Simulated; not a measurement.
NbCuN2:
```cif
data_CuN2Nb
_chemical_formula_sum 'Nb1 Cu1 N2'
_space_group_name_H-M_alt 'P 1'
_space_group_IT_number 1
_cell_length_a 6.04201
_cell_length_b 6.04201
_cell_length_c 6.04201
_cell_angle_alpha 29.939
_cell_angle_beta 29.939
_cell_angle_gamma 29.939
loop_
_space_group_symop_operation_xyz
  'x, y, z'
loop_
_atom_site_label
_atom_site_type_symbol
_atom_site_fract_x
_atom_site_fract_y
_atom_site_fract_z
_atom_site_occupancy
Nb1 Nb 0.50000 0.50000 0.50000 1
Cu1 Cu 0.00000 0.00000 0.00000 1
N1 N 0.10531 0.10531 0.10531 1
N2 N 0.89469 0.89469 0.89469 1
```

This is the PBEsol-relaxed structure.

Task: All from PBEsol in a plane-wave PAW code, unless another level is named. Estimate the formation energy from the elements (no fitted shifts).

Result: -0.50 eV/atom.

Task: Predict the electron effective mass.

Result: 0.12, 0.29, 1.0 mₑ (principal values).

Task: Predict the band gap.

Result: 0.14 eV (indirect).

Task: Predict the smallest direct gap on the standard path.

Result: 0.59 eV.

Task: Predict the valence-band maximum.

Result: at T.

Task: Give the conduction-band minimum.

Result: at L (3 equivalent valleys).

Space group R-3m. The start of the workflow was typed in or built on a structure type; neither database checked (COD, Materials Project) lists it. Whether it is the stable phase at ambient conditions was not checked. The PBEsol relaxation kept the symmetry of its start; whether a distortion lowers the energy is not shown. The workflow began spin-polarised and lost its moments. The references are the lowest solids computed at this level, not always the standard phases (solids in place of the gases). Spin–orbit coupling is left out wherever it is not named.

Potentials: the later of the program's two PAW sets.
